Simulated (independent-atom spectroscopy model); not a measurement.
Photoelectron survey of Ba₄Ta₂O₉

Material: Ba₄Ta₂O₉, density 6.495 g/cm³ (from a DFT-relaxed cell). Simulated without chemical shifts from Dirac-Slater cross sections, dipole angular factors and TPP-2M paths; analyser transmission is flat. The TPP-2M gap parameter is set to 0, which shortens the paths if the solid is an insulator. At this photon energy non-dipole terms are ignored and TPP-2M is extrapolated. Listed are full shells bound by more than 14 eV, with kinetic energy above 150 eV and area above 1 % of the strongest (a doublet is listed only if both partners pass the cuts on binding and kinetic energy, and then whole if its stronger partner passes 1 %); Auger lines and the 2s levels of N, O and F are left out, and shallow levels are bands in real solids.

Input settings:

```yaml
task: "xps"
elements: ["Ba", "Ta", "O"]
counts: [4, 2, 9]
density: 6.495   # g/cm^3
photon_energy: 2984.3   # eV
source_analyser_angle: 90   # deg
valence_electrons: 72
tpp_gap_parameter: 0.0   # eV
```

Conditions: photon energy 2984.3 eV, 90° between source and analyser.

```csv
binding energy (eV),assignment,relative intensity
14.8,Ba 5p3/2,3.4
17.0,Ba 5p1/2,1.8
21.6,Ta 4f7/2,6.3
23.5,Ta 4f5/2,5.0
30.3,Ba 5s,2.1
32.7,Ta 5p3/2,3.8
42.2,Ta 5p1/2,2.0
69.7,Ta 5s,2.0
89.9,Ba 4d5/2,16.0
92.6,Ba 4d3/2,11.4
178.6,Ba 4p3/2,22.7
192.0,Ba 4p1/2,11.8
226.4,Ta 4d5/2,29.4
237.9,Ta 4d3/2,21.2
253.5,Ba 4s,11.1
400.9,Ta 4p3/2,23.8
463.4,Ta 4p1/2,11.4
532.0,O 1s,28.1
563.4,Ta 4s,9.4
780.5,Ba 3d5/2,81.5
795.7,Ba 3d3/2,57.7
1063.0,Ba 3p3/2,81.1
1137.0,Ba 3p1/2,40.3
1293.0,Ba 3s,30.8
1735.0,Ta 3d5/2,100.0
1793.0,Ta 3d3/2,68.1
2194.0,Ta 3p3/2,37.0
2469.0,Ta 3p1/2,11.7
2708.0,Ta 3s,6.0
```
